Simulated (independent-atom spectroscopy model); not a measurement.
# Angle-resolved photoemission from 0.58 nm Pt on GaN

Model calculation of the angle-resolved photoelectron peak ratio of a uniform film on a substrate, with effective attenuation lengths from TPP-2M inelastic mean free paths (nominal band gaps) corrected for elastic scattering by the single-scattering albedo, Dirac-Hartree-Slater cross sections, magic-angle geometry in the dipole approximation. Angles are from the surface normal. Film Pt (20.67 g/cm³) on GaN (6.15 g/cm³), photon energy 9251.7 eV, peaks Pt 3p3/2 (film) and Ga 2s (substrate).

Attenuation lengths: 4.47 nm for the film peak in the film, 5.29 nm for the substrate peak in the film and 9.61 nm in the substrate.

The ratio is R = R∞·[1 − exp(−d/(L_f cos θ))]/exp(−d/(L_s cos θ)), with L_f and L_s the first two lengths and R∞ = 3.214 the ratio of the bulk signals, which holds the third.

| emission angle (°) | film/substrate ratio |
| --- | --- |
| 0 | 0.436 |
| 10 | 0.443 |
| 20 | 0.466 |
| 30 | 0.507 |
| 40 | 0.578 |
| 45 | 0.629 |
| 50 | 0.697 |
| 55 | 0.788 |
